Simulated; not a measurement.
**Energy landscape of CrFe₃**

5 relaxations of CrFe3 ended in 5 distinct structures. These are PBEsol (plane waves to 420 eV, PAW, scalar-relativistic) values and carry that method's errors.

```tsv
#	space group	Pearson	type	E − E(lowest) (eV/atom)	V (Å³/atom)	runs ending here	spin order
1	Cmmm	oS8	–	0.00	10.89	1	ferrimagnetic
2	P2/m	mP4	–	0.02	10.89	1	ferrimagnetic
3	Immm	oI8	–	0.02	10.91	1	ferrimagnetic in a cell of 4 atoms
4	Fm-3m	cF16	–	0.03	10.82	1	ferrimagnetic
5	P4/mmm	tP4	–	0.03	10.89	1	ferrimagnetic
```

All are gapless at this level. Cmmm, oS8, ferrimagnetic is the lowest of the structures calculated here.

CrFe$_{3}$ is modelled in the orthorhombic space group Cmmm (No. 65), Pearson symbol oS8. Conventional cell: a = 2.821 Å, b = 3.908 Å, c = 7.904 Å, α = β = γ = 90.00°. Fe1 on 4k is coordinated by 6 Fe at 2.410–2.433 Å and 4 Fe at 2.784–2.821 Å and 2 Cr at 2.423 Å and 2 Cr at 2.774 Å. Cr on 2b is surrounded by 4 Cr at 2.410 Å and 2 Cr at 2.821 Å and 4 Fe at 2.423 Å and 4 Fe at 2.774 Å. Fe2 on 2c has 8 Fe at 2.410–2.433 Å and 6 Fe at 2.784–2.821 Å. (Neighbours: up to the widest gap in distance over summed covalent radii, below 1.35, at either atom.)
(The calculation used a cell of 4 atoms; values per cell refer to that cell.)

2 runs with a doubtful electronic state, a coarser numerical grid, an end not at rest or a source that can't be used are left out. Each run could gain symmetry but not lose that of its start, so entries can be saddle points. All of these are generated cells (placed on structure types, drawn at random, substituted or restacked) that were not matched to a known phase here. Each structure is listed in the lowest spin state found for it. The real structure of this composition may not be among these, and whether this composition forms is not checked here. Energies are at zero temperature and pressure, without zero-point motion. Each cell has its own k-point mesh; energy differences are given only to the digits this allows. In every structure the small Cr moment points against those of Fe; spin orders were not searched systematically.
